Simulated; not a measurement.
AlPt:
```cif
data_Al4Pt4
_chemical_formula_sum 'Pt4 Al4'
_space_group_name_H-M_alt 'Fm-3m'
_space_group_IT_number 225
_space_group_name_Hall '-F 4 2 3'
_cell_length_a 5.08065
_cell_length_b 5.08065
_cell_length_c 5.08065
_cell_angle_alpha 90.000
_cell_angle_beta 90.000
_cell_angle_gamma 90.000
loop_
_atom_site_label
_atom_site_type_symbol
_atom_site_symmetry_multiplicity
_atom_site_Wyckoff_symbol
_atom_site_fract_x
_atom_site_fract_y
_atom_site_fract_z
_atom_site_occupancy
Pt1 Pt 4 a 0.00000 0.00000 0.00000 1
Al1 Al 4 b 0.50000 0.50000 0.50000 1
```
(The calculation used a cell of 2 atoms; values per cell refer to that cell.)

This is the PBEsol-relaxed structure.

**Question.** All from PBEsol (plane waves, PAW), unless another level is named. Give the highest zone-centre frequency.

**Answer.** 223 cm⁻¹.

**Question.** Predict the bulk modulus (Birch–Murnaghan fit).

**Answer.** 148 GPa.

The start of the workflow was typed in or built on a structure type; neither database checked (COD, Materials Project) lists it. Whether it is the stable phase at ambient conditions was not checked. The PBEsol relaxation kept the symmetry of its start; of distortions, only those at the zone centre were tested. No spin polarisation was allowed. As this level gives no gap, phonon frequencies hold no LO–TO term and depend on the k-mesh and smearing (Fermi–Dirac, 0.1 eV here). Scalar-relativistic: spin–orbit coupling is off unless named, which matters more the heavier the elements.

Potentials: the earlier of the program's two PAW sets. The files were generated under PBE; for other functionals the program regenerates the frozen cores, and for LDA and PBEsol the local potential too.
